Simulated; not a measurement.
A starting guess for BeS:

```yaml
crystal:
  lattice:
    - [0.00000, 2.27928, 2.27928]
    - [2.27928, 0.00000, 2.27928]
    - [2.27928, 2.27928, 0.00000]
  atoms:
    - { symbol: S, position: [0.00000, 0.00000, 0.00000] }
    - { symbol: Be, position: [0.50000, 0.50000, 0.50000] }
```

**Question.** What pressure does PBE in a plane-wave PAW code find here?

**Answer.** 5.4 GPa.

**Question.** Cell and atoms are relaxed under the start's symmetry. What changes?

**Answer.** The volume grows by 4.7 % and the energy changes by -9 meV/atom; space group Fm-3m. Structure at the end of this first relaxation, on a 9×9×9 k-mesh:
```yaml
crystal:
  lattice:
    - [0.00000, 2.31471, 2.31471]
    - [2.31471, 0.00000, 2.31471]
    - [2.31471, 2.31471, 0.00000]
  atoms:
    - { symbol: S, position: [0.00000, 0.00000, 0.00000] }
    - { symbol: Be, position: [0.50000, 0.50000, 0.50000] }
```

The start of the workflow was typed in or built on a structure type; neither database checked (COD, Materials Project) lists it. COD files the formula under space group No. 216, so this cell is another polymorph or a model. Its standing as an ambient phase is unchecked. The PBE relaxation kept the symmetry of its start; whether a distortion lowers the energy is not shown.

Potentials: the later of the program's two PAW sets.
